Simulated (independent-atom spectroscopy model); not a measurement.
Simulated: angle-resolved photoelectron peak ratio of a uniform film on a substrate, with effective attenuation lengths from TPP-2M inelastic mean free paths (nominal band gaps) corrected for elastic scattering by the single-scattering albedo, Dirac-Hartree-Slater cross sections, magic-angle geometry in the dipole approximation. Angles are from the surface normal. Film ZrN (6.54 g/cm³) on Si (2.33 g/cm³), photon energy 1486.7 eV, peaks Zr 3p3/2 (film) and Si 2s (substrate).

Attenuation lengths: 1.71 nm for the film peak in the film, 1.93 nm for the substrate peak in the film and 2.75 nm in the substrate.

Problem. The model is R = R∞·[1 − exp(−d/(L_f cos θ))]/exp(−d/(L_s cos θ)), with L_f and L_s the lengths of the film and substrate peaks in the film, and R∞ = 2.505 the ratio of the two bulk signals. How thick is the film?

```
emission angle (°)  film/substrate ratio
                 0                 0.573
                10                 0.583
                20                 0.614
                30                 0.671
                40                 0.768
                45                 0.840
                50                 0.936
                55                  1.07
```

Solution. d = 0.36 nm. At normal emission 1 − exp(−d/L_f) = 0.190 and exp(−d/L_s) = 0.830, which gives R ≈ 0.573.
